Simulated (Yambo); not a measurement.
Yambo run on Cd₂SeS (space group P3m1, No. 156). The wavefunctions are PBE (stringent potentials; Quantum ESPRESSO, PseudoDojo norm-conserving, 120 Ry, without SOC) ones on a 3×3×2 mesh (35 occupied bands); a = 4.212 Å, b = 4.212 Å, c = 6.871 Å, α = 90.00°, β = 90.00°, γ = 120.00°.

Yambo input:

```
rim_cut
gw0
dyson
el_el_corr
HF_and_locXC
cohsex
em1s
RandQpts= 1000000
RandGvec= 1 Ry
EXXRLvcs= 120 Ry
VXCRLvcs= 480 Ry
Chimod= "HARTREE"
% BndsRnXs
 18 | 378 |
%
NGsBlkXs= 12 Ry
% LongDrXs
 1.0 | 1.0 | 1.0 |
%
ExtendOut
% QPkrange
 1 | 1 | 35 | 36 |
%
```

k points by index: 1 = Γ.

Table of the .qp output:

```
#    K-point    Band    Eo [eV]    E [eV]    E-Eo [eV]    Vxc [eV]    Vnlxc [eV]    Sc|Eo [eV]    Re(Z)    Im(Z)
#
    1    35    0.000000    -2.806712    -2.806712    -15.81422    -18.58873    -0.032207    1.000000    0.000000
    1    36    0.798610    -0.722044    -1.520654    -11.15642    -7.267319    -5.409756    1.000000    0.000000
```
(The two width columns are left out.) Convergence of these settings isn't established.

Geometry relaxed with PBEsol.

The structure is a Materials Project entry; no match was found in the copy of COD used, and its stability was not checked.
